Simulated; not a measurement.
## MgB$_{2}$: reading a single point

```xyz
3
Lattice="3.1777 -0.0882 0.0012 -1.6652 2.8228 0.0368 0.0014 0.0494 3.5041" Properties=species:S:1:pos:R:3 pbc="T T T"
Mg    3.0700    0.0014    3.4788
B    -0.0441    1.8731    1.7549
B     1.5381    0.9412    1.7674
```

Single point with r2SCAN, no spin polarisation. Cutoff 500 eV, PAW datasets, 7×6×5 (shifted by 0, 0, 0.5 steps) k mesh, fermi-dirac filling (width 0.1 eV).

**Forces.** The largest is on B2: 0.55 eV/Å, components (-0.52, 0.10, 0.16). It makes 41° with the line to a nearest neighbour, B3 at 1.80 Å, pointing towards it.
**At the Fermi level.** It is a metal, with about 0.64 states/eV a cell as the mean within 0.25 eV of the Fermi level, mostly B p (90 %).
**Stress.** The pressure is -11.1 GPa (compression positive), so with the atoms held at these fractions the cell would first shrink. The principal stresses -27.0, -7.6, 1.3 GPa differ, so its shape would change too.
**Charges.** Bader charges in e: Mg +1.68, B -0.84. In the mean Mg gives up most and B takes most.
**Formation energy.** -0.10 eV an atom against the elements' usual phases (free molecules for gases, crystals otherwise, with no correction for O₂ or N₂), so it is bound against them; other compounds may still compete. Relaxing would lower it.

Origin: a known structure type with other elements, at an estimated volume, so it need not be a known compound. Caveats: the k mesh is coarse if the cell is a metal.

The run behind this (3 atoms in its input) took 28 s on one thread of AMD EPYC 9R45 (Zen 5), with a peak memory of 0.49 GiB. The command was `dft run input.yaml --threads 1 --pin off --max-ram 2560MiB --backend cpu --events-out ev --progress --plain --runs-dir out`. The host was shared with other jobs. The program was a development build.
